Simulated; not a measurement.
**Property card for TaRu**

TaRu:
Space group Pm-3m (No. 221); a = 3.173 Å, b = 3.173 Å, c = 3.173 Å, α = 90.00°, β = 90.00°, γ = 90.00°

```json
[
 {"atom": "Ru", "site": "1a", "symmetry": "m-3m", "x": "0.0000", "y": "0.0000", "z": "0.0000"},
 {"atom": "Ta", "site": "1b", "symmetry": "m-3m", "x": "0.5000", "y": "0.5000", "z": "0.5000"}
]
```

Space group Pm-3m (No. 221), CsCl type; conventional cell a = 3.1733 Å, b = 3.1733 Å, c = 3.1733 Å, α = 90.00°, β = 90.00°, γ = 90.00°.

Method: PBE (plane waves, PAW). The cell and atoms are relaxed at this level. Other levels are named where they apply.

Cell and energy:

```
Property                                                      Result
-----------------------------------------------------  -------------
Volume per atom                                             15.98 Å³
Density                                                  14.66 g/cm³
Formation energy from the elements (no fitted shifts)  -0.27 eV/atom
```

Electronic structure:

```
Quantity                                                                    Value
------------------------------------  -------------------------------------------
Electronic character                                            metallic (no gap)
Density of states at the Fermi level  1.8 states/eV per atom (mean over ±0.08 eV)
```

Mechanics:

```
Property                              Value
----------------------------------  -------
Bulk modulus (Birch–Murnaghan fit)  250 GPa
Pressure derivative B′                  4.4
```

The workflow started from an entry of the Crystallography Open Database (COD), which files this formula under 2 space groups. Whether it is the stable phase at ambient conditions was not checked. Symmetry was held in the PBE relaxation; whether a distortion lowers the energy is not shown. No spin polarisation was allowed. The references are the lowest solids computed at this level, not always the standard phases. Spin–orbit coupling is left out wherever it is not named.

Potentials: the later of the program's two PAW sets.
